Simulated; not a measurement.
Input:

Mo₂N:
```
CELL_PARAMETERS angstrom
      1.43696     0.82963     4.92560
     -1.43696     0.82963     4.92560
      0.00000    -1.65926     4.92560
ATOMIC_POSITIONS crystal
  Mo 0.24323 0.24323 0.24323
  Mo 0.75677 0.75677 0.75677
  N  0.00000 0.00000 0.00000
```

This is the PBEsol-relaxed structure.

Task: All from PBEsol (plane waves, PAW), unless another level is named. Estimate the electronic character.

Result: metallic (no gap).

Task: Give the density of states at the Fermi level.

Result: 0.56 states/eV per atom (mean over ±0.08 eV).

Task: Give the formation energy from the elements (no fitted shifts).

Result: -0.37 eV/atom.

Space group R-3m. The first step of the workflow began from a Materials Project structure, measured or hypothetical; the Crystallography Open Database copy checked does not list it. COD files the formula under space group No. 141, so this cell is another polymorph or a model. Whether it is the stable phase at ambient conditions was not checked. Symmetry was held in the PBEsol relaxation; of distortions, only those at the zone centre were tested. No spin polarisation was allowed. With an odd number of electrons in the cell and no spin polarisation, the count alone makes it a metal. The references are the lowest solids computed at this level, not always the standard phases (solids in place of the gases). Spin–orbit coupling is left out wherever it is not named.

Potentials: the earlier of the program's two PAW sets. The files were generated under PBE; for other functionals the program regenerates the frozen cores, and for LDA and PBEsol the local potential too.
